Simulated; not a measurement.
Input file for the unnamed code:

Unnamed-code input:
```yaml
crystal:
  lattice:
    - [0.0, 3.0848752658, 3.0848752658]
    - [3.0848752658, 0.0, 3.0848752658]
    - [3.0848752658, 3.0848752658, 0.0]
  atoms:
    - { symbol: Er, position: [0.0, 0.0, 0.0] }
    - { symbol: Sb, position: [0.5, 0.5, 0.5] }
kpoints:
  mp_grid: { grid: [12, 12, 12] }
hamiltonian:
  xc: r2scan
  pseudopotentials: { kind: paw }
magnetization: { spin_polarized: true }
scf:
  occupations: { method: gaussian, width: 0.05 }
relax:
  f_tol: 0.01
  max_steps: 60
  cell: { stress_tol: 0.008 }
output: { eigenvalues: true, populations: true }
```

Output (shortened):

```
Relaxation: its limit of steps is 60 (relax.max_steps)
Er: projections on atomic orbitals take those of the free atom [Kr 4d10] 4f12 5s2 5p6 5d0 6s2, of charge +0.00 (hamiltonian.pseudopotentials.projection_atoms) …
Pseudopotentials: kind: paw
Pseudopotential: Er, paw, valence charge 22
Pseudopotential: Sb, paw, valence charge 15
Functional definition: r2SCAN
Crystal: 2 atoms, lattice volume = 58.714 Å³
Basis set: ecut = 500 eV, 1459 PW (Γ), exchange–correlation on 128×128×128 points (64 copies of the dense FFT grid, shifted against one another)
Bands: 24, of which v1, the nominal top of the filled ones, is band 19 counted from 1 (18 counted from 0)
Symmetry: 48 space group operations
Space group: Fm-3m (ITA 225), of the structure as read, at distance tolerance 3.9e-5 Å
k-points: 72 of 1728
PAW frozen core: Er, regenerated for the run's functional
PAW frozen core: Sb, regenerated for the run's functional
Initial density: superposition of atomic densities (chi_scale 0.1, normalization cell, long waves kept (reshape's long-wave potential 0.00 eV rms))
Initial wavefunctions: pseudopotential atomic-orbital guess
Eigensolver: davidson
Functional: x = r2scan, c = r2scan; τ floored in thin density (d = 2e-4 eV/Å³)
Mixer restart at iter 1: flushing history
all-band conjugate gradients solve this SCF's bands
spin=Collinear: Kerker preconditioning applied to the charge; magnetization (m = ρ↑ − ρ↓) channel mixes plain (no charge-response kernel on spin).
Mixer restart at iter 2: flushing history
Mixer restart at iter 14: flushing history
Mixer restart at iter 15: flushing history
Mixer restart at iter 16: flushing history
SCF 1 converged in 31 iterations: F = -18601.026736 eV  dr2 = 4.46e-8
relax step   1: F+E_penalty+E_count = -18601.02673619 eV  Δ(F+E_penalty+E_count) = +0.000e0 eV  max|allowed force component| = 0.0 eV/Å  Δτ_max = 0.0000 Å  P = -0.006 GPa  Ω = 58.714 Å³  (31 SCF iters, dr2 threshold 1.00e-7 eV, accepted)
Crystal: 2 atoms, lattice volume = 58.714 Å³
Initial density: handed on by an earlier stage of this run
Starting moments: …; this step starts from the density that it was given
Initial wavefunctions: pseudopotential atomic-orbital guess (no wavefunctions were taken with the density)
spin=Collinear: Kerker preconditioning applied to the charge; magnetization (m = ρ↑ − ρ↓) channel mixes plain (no charge-response kernel on spin).
SCF 2 converged in 17 iterations: F = -18601.026736 eV  dr2 = 1.31e-14
relax step   2: F+E_penalty+E_count = -18601.02673624 eV  Δ(F+E_penalty+E_count) = -4.704e-8 eV  max|allowed force component| = 0.0 eV/Å  Δτ_max = 0.0000 Å  P = -0.005 GPa  Ω = 58.714 Å³  stress off target by 5.16e-3 GPa  SCF on the basis re-selected at this …
the relaxation's final electronic state is not compared with the one that a single-point calculation of its input finds at the relaxed geometry …
SCF converged after 17 iterations
Stability not checked (another_mixer)
Magnetization: 2.9198 μB (19.9599 up, 17.0401 down)
Absolute magnetization: 2.9283 μB (∫|ρ↑−ρ↓|, with the PAW one-centre terms)
Spin contamination: 0.0058 ħ² per cell (⟨S²⟩ above its minimum at these occupations)
Per-site moments (μB) at R_I (Å): [(2.8936850006176003, 1.2725110471425), (0.003890788803104878, 1.2725110471425)]
Free energy (F): -18601.026736 eV
Harris-Foulkes:  -18601.026736 eV  (|F-HF|=7.28e-12)
Internal energy: -18601.019463 eV  (E = F + TS)
E sigma→0 (E₀):  -18601.023100 eV
Entropy (-TS):   -0.007273 eV (-3.637 meV/atom)
Fermi energy:    11.324670 eV
--- Per-component energies (eV) ---
  E_band       = -197.845241
  E_kinetic    = 591.074387
  E_local      = -6192.786923  (includes V_loc(G=0)·N_el)
  E_nonlocal   = 1010.939246
  E_hartree    = 2677.669261
  E_xc         = -321.124731
  E_vxc        = -364.650295  (∫ρ·V_xc dr)
  E_paw        = -11735.252996  (= ΣΔE_a)
  E_vpaw       = -619.269839  (= ΣTr[D̂ρ^β])
  E_aug_tail   =  0.000000  (compensation charges beyond the density's cutoff)
  E_vtau       = 21.509652  (kinetic-family band-sum trace: ∫τ·v_τ [+ j·A + Jᵃ·Aᵃ] dr)
  E_ewald      = -4632.685022
  E_core_change = 1.147317  (= ΣΔE_core)
  E_smearing   = -0.007273  (= −TS)
  E_closure    =  0.000000  (closes the sum)
  Σ components = -18601.026736   (vs F -18601.026736, Δ=0.00e0)
--- Forces (eV/Å), atoms counted from 1 ---
  atom   1  Er     0.00000000     0.00000000     0.00000000
  atom   2  Sb     0.00000000     0.00000000     0.00000000
  max |Σ_I F_I| component: 0.0 eV/Å
--- Stress (GPa, compression-positive) ---
       -0.005159       0.000000       0.000000
        0.000000      -0.005159       0.000000
        0.000000       0.000000      -0.005159
  P = ⅓ Tr σ = -0.0052 GPa (-0.052 kbar)
  The stress holds the Pulay correction. Without it, at fixed plane waves, as pw.x and ABINIT print it: P = -0.0241 GPa
  The stress includes an estimate of the error left by incomplete SCF convergence (largest component 0.0000 GPa).
--- Band table (eV; the first three rows and the last of 144) ---
  k-point 0 ↑: bands = ["-41.3241", "-17.1953", "-17.1953", "-17.1576", "-17.1576", "-17.1576", "-14.4210", "-14.4210", "-14.4210", "1.0395", "5.6954", "5.6954", "5.6954", "6.8582", "6.8731", "6.8731", "6.8731", "12.3056", "12.3056", "12.3056", "12.9719", …
  k-point 1 ↑: bands = ["-41.3240", "-17.1965", "-17.1965", "-17.1576", "-17.1574", "-17.1574", "-14.4262", "-14.4195", "-14.4195", "1.1188", "5.6942", "5.6942", "5.6954", "6.8591", "6.8719", "6.8762", "6.8762", "11.4904", "11.7926", "11.7926", "13.1293", …
  k-point 2 ↑: bands = ["-41.3236", "-17.1998", "-17.1998", "-17.1577", "-17.1568", "-17.1568", "-14.4405", "-14.4156", "-14.4156", "1.3486", "5.6909", "5.6909", "5.6956", "6.8618", "6.8684", "6.8849", "6.8849", "10.2667", "11.0743", "11.0743", "13.4023", …
  k-point 71 ↓: bands = ["-39.7286", "-17.2016", "-17.1930", "-17.1563", "-17.1563", "-17.1515", "-13.3744", "-13.3744", "-13.3397", "2.6531", "7.4461", "8.4471", "8.4471", "8.4892", "9.0215", "9.0215", "9.0327", "11.3778", "11.3778", "11.4738", "14.6340", …
  band table: 24 of 24 bands, residual norms ≤ 1.0e-3 eV
--- Relaxed structure (1 steps of the walk, 1 accepted, 1 SCFs on fresh bases) ---
  F+E_penalty+E_count = -18601.02673624 eV   max|allowed force component| = 0.0 eV/Å   (the final SCF, on the basis selected at the relaxed cell)
to start a new deck from the relaxed geometry:
  cell:  # Å, volume = 58.7142 Å³
    - [0.0, 3.0848752658, 3.0848752658]
    - [3.0848752658, 0.0, 3.0848752658]
    - [3.0848752658, 3.0848752658, 0.0]
  atoms:
    - { symbol: Er, position: [0.0, 0.0, 0.0] }
    - { symbol: Sb, position: [0.5, 0.5, 0.5] }
--- Löwdin populations: 2 sites ---
  site symbol       q [e]    m [muB]
     0     Er     21.8836     2.8802
     1     Sb     15.0380     0.0166
  spilling = 0.002119 (of n_electrons = 37.000000)
```

Cost: about 2.7 core-minutes (a rough figure) on shared cores.

The first step of the workflow began from a Materials Project structure, measured or hypothetical; the Crystallography Open Database files this formula in space group No. 225, but the cells were not matched. Its standing as an ambient phase is unchecked. Symmetry was held in the r²SCAN relaxation; its stability against distortions is not shown here. The run started spin-polarised, from site moments left out of the listing above, and ended ferromagnetic, the only order run, not a proven ground state. The cell computed holds one magnetic atom, so no antiferromagnetic order was within reach. Caveat: open 4f shells can settle in a state that is not the lowest. No Hubbard U is applied. Spin–orbit coupling is left out wherever it is not named.

Potentials: the later of the program's two PAW sets.

The unnamed code is a plane-wave DFT program.
